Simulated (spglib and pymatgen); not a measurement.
```cif
data_Si4Ta8
_chemical_formula_sum 'Ta8 Si4'
_space_group_name_H-M_alt 'I4/mcm'
_space_group_IT_number 140
_space_group_name_Hall '-I 4 2c'
_cell_length_a 6.17553
_cell_length_b 6.17553
_cell_length_c 5.04728
_cell_angle_alpha 90.000
_cell_angle_beta 90.000
_cell_angle_gamma 90.000
loop_
_atom_site_label
_atom_site_type_symbol
_atom_site_symmetry_multiplicity
_atom_site_Wyckoff_symbol
_atom_site_fract_x
_atom_site_fract_y
_atom_site_fract_z
_atom_site_occupancy
Ta1 Ta 8 h 0.16359 0.33641 0.00000 1
Si1 Si 4 a 0.00000 0.00000 0.25000 1
```

Problem. What layers does a cut along (100) meet, and what is the surface unit cell?

Solution. Surface mesh 5.047 Å × 6.176 Å, angle 90.0°, area 31.17 Å². The stacking repeats (up to a lateral shift) every 3.088 Å. Layers (atoms within 0.1 Å grouped), per mesh:

```json
[
 {"layer": "1", "height (Å)": "0.00", "atoms": "Ta2", "gap to next (Å)": "1.01"},
 {"layer": "2", "height (Å)": "1.01", "atoms": "Si2", "gap to next (Å)": "1.01"},
 {"layer": "3", "height (Å)": "2.02", "atoms": "Ta2", "gap to next (Å)": "1.07"}
]
```

Structure: Materials Project mp-2783, relaxed with DFT. (spglib and pymatgen; tolerance 0.01 Å.)
